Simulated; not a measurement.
MgIn₂S₄:
```
CELL_PARAMETERS angstrom
      0.00000     5.33080     5.33080
      5.33080     0.00000     5.33080
      5.33080     5.33080     0.00000
ATOMIC_POSITIONS crystal
  Mg 0.50000 0.50000 0.50000
  Mg 0.75000 0.75000 0.75000
  In 0.12500 0.12500 0.12500
  In 0.62500 0.12500 0.12500
  In 0.12500 0.12500 0.62500
  In 0.12500 0.62500 0.12500
  S  0.35367 0.88211 0.88211
  S  0.36789 0.36789 0.89633
  S  0.88211 0.35367 0.88211
  S  0.36789 0.36789 0.36789
  S  0.88211 0.88211 0.88211
  S  0.36789 0.89633 0.36789
  S  0.88211 0.88211 0.35367
  S  0.89633 0.36789 0.36789
```

Tensor components refer to the Cartesian frame of this cell.

### Question
Give the high-frequency dielectric tensor and the Born effective charge tensors of the independent atoms from DFPT, LDA (plane waves, PAW).

### Answer

ε∞:
```
6.47  0.00  0.00
0.00  6.47  0.00
0.00  0.00  6.47
```
Z* of atom 1 (Mg), rows: field, columns: displacement, in e:
```
2.32  0.00  0.00
0.00  2.32  0.00
0.00  0.00  2.32
```
Z* of atom 3 (In), rows: field, columns: displacement, in e:
```
3.27  0.58  0.58
0.58  3.27  0.58
0.58  0.58  3.27
```
Z* of atom 7 (S), rows: field, columns: displacement, in e:
```
-2.22   0.13   0.13
 0.13  -2.22  -0.13
 0.13  -0.13  -2.22
```

Space group Fd-3m (spinel). The workflow started from a Materials Project entry (that database holds measured and hypothetical structures alike); the Crystallography Open Database files this formula in space group No. 227, but the cells were not matched. Its standing as an ambient phase is unchecked. The cell was relaxed with LDA under the symmetry of its start; of distortions, only those at the zone centre were tested. Scalar-relativistic: spin–orbit coupling is off unless named, which matters more the heavier the elements.

Potentials: the later of the program's two PAW sets.
